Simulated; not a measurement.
hypothetical Sc (diamond)

```
Sc
1.0
    0.00000     3.12890     3.12890
    3.12890     0.00000     3.12890
    3.12890     3.12890     0.00000
Sc
2
Direct
  0.25000   0.25000   0.25000
  0.00000   0.00000   0.00000
```

The slice is a {100} plane (indices of the conventional cell) through the point (0.250, 0.250, 0.250) (fractional), spanned by u = [100] and v = [0 1 -1] in vectors of this cell: u (4.42 Å) and v (4.42 Å, at 90° to u). It covers one period; positions are fractions (u, v).

Calculation: PBEsol (plane waves to 420 eV, PAW, scalar-relativistic). k mesh 13×13×13. Near the nuclei the fields are pseudised (PAW); where an atom keeps semicore shells as valence, they peak there. Sc is run without spin polarisation. Sc was placed on the diamond prototype; in this space group it isn't among the measured cells at hand, so it is a hypothetical phase, unless it forms under other conditions; the measured ambient cells at hand have space group No. 194. Sc was relaxed with its symmetry unable to fall.

Three fields on this plane, each scaled to ten steps between its own extremes (0 low, 9 high; the total valence density on a logarithmic scale, the potential cut 8 eV below its top; x marks points blanked near nuclei; v = 0 in the bottom row):

Map A
```
|xxxxx01345554310xxxx|
|xxxxx02455555420xxxx|
|xxxx0135666665310xxx|
|xxx003567777765300xx|
|00013567788877653100|
|01235678888888765321|
|33456788999998876543|
|44567789999999877654|
|55567889999999887655|
|55567889999999887655|
|55567889999999887655|
|44567789999999877654|
|33456788999998876543|
|01235678888888765321|
|00013567788877653100|
|xxx003567777765300xx|
|xxxx0135666665310xxx|
|xxxxx02455555420xxxx|
|xxxxx01345554310xxxx|
|xxxxx00345554300xxxx|
```

Map B
```
|xxxxx96554445569xxxx|
|xxxxx86544444568xxxx|
|xxxx9754443444579xxx|
|xxx975443333344579xx|
|99875543222223455789|
|66654432211122344566|
|55544322111112234455|
|55443221000001223445|
|54443211000001123444|
|54433211000001123344|
|54443211000001123444|
|55443221000001223445|
|55544322111112234455|
|66654432211122344566|
|99875543222223455789|
|xxx975443333344579xx|
|xxxx9754443444579xxx|
|xxxxx86544444568xxxx|
|xxxxx96554445569xxxx|
|xxxxx96555555569xxxx|
```

Map C
```
|xxxxx00476667400xxxx|
|xxxxx02677777620xxxx|
|xxxx1047887887401xxx|
|xxx103699878996301xx|
|00003699977799963000|
|00246999866689996420|
|44679998655568999764|
|67789986543456899877|
|66788765432345678876|
|66777765322235677776|
|66788765432345678876|
|67789986543456899877|
|44679998655568999764|
|00246999866689996420|
|00003699977799963000|
|xxx103699878996301xx|
|xxxx1047887887401xxx|
|xxxxx02677777620xxxx|
|xxxxx00476667400xxxx|
|xxxxx00466666400xxxx|
```

**Question.** Assign the maps to these fields: electron localisation function (ELF); valence electron density; electrostatic potential energy of an electron, from the cell's mean.

**Answer.** A is the electrostatic potential energy of an electron, from the cell's mean; B is the valence electron density; C is the electron localisation function (ELF).
